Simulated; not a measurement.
Data:

AlRu:
```cif
data_AlRu
_chemical_formula_sum 'Ru1 Al1'
_space_group_name_H-M_alt 'P 1'
_space_group_IT_number 1
_cell_length_a 3.48592
_cell_length_b 3.48592
_cell_length_c 3.48592
_cell_angle_alpha 60.000
_cell_angle_beta 60.000
_cell_angle_gamma 60.000
loop_
_space_group_symop_operation_xyz
  'x, y, z'
loop_
_atom_site_label
_atom_site_type_symbol
_atom_site_fract_x
_atom_site_fract_y
_atom_site_fract_z
_atom_site_occupancy
Ru1 Ru 0.00000 0.00000 0.00000 1
Al1 Al 0.50000 0.50000 0.50000 1
```

This is the PBEsol-relaxed structure.

**Question.** All from PBEsol (plane waves, PAW), unless another level is named. Predict the highest zone-centre frequency.

**Answer.** 41.5 meV.

**Question.** Predict the bulk modulus (Birch–Murnaghan fit).

**Answer.** 156 GPa.

**Question.** Give the elastic constants (relaxed ions, GPa).

**Answer.** C11 = 347, C12 = 60.5, C44 = -78.2.

Space group Fm-3m (rock salt). The start of the workflow was typed in or built on a structure type; neither database checked (COD, Materials Project) lists it. COD files the formula under space group No. 221, so this cell is another polymorph or a model. Whether it is the stable phase at ambient conditions was not checked. Symmetry was held in the PBEsol relaxation. At this level the phase is mechanically unstable. The run is not spin-polarised. Its formation energy is positive at this level, so the cell may be metastable or incomplete. As this level gives no gap, shear constants depend on the k-mesh and smearing (Fermi–Dirac, 0.1 eV here).

Potentials: the earlier of the program's two PAW sets. The files were generated under PBE; for other functionals the program regenerates the frozen cores, and for LDA and PBEsol the local potential too.
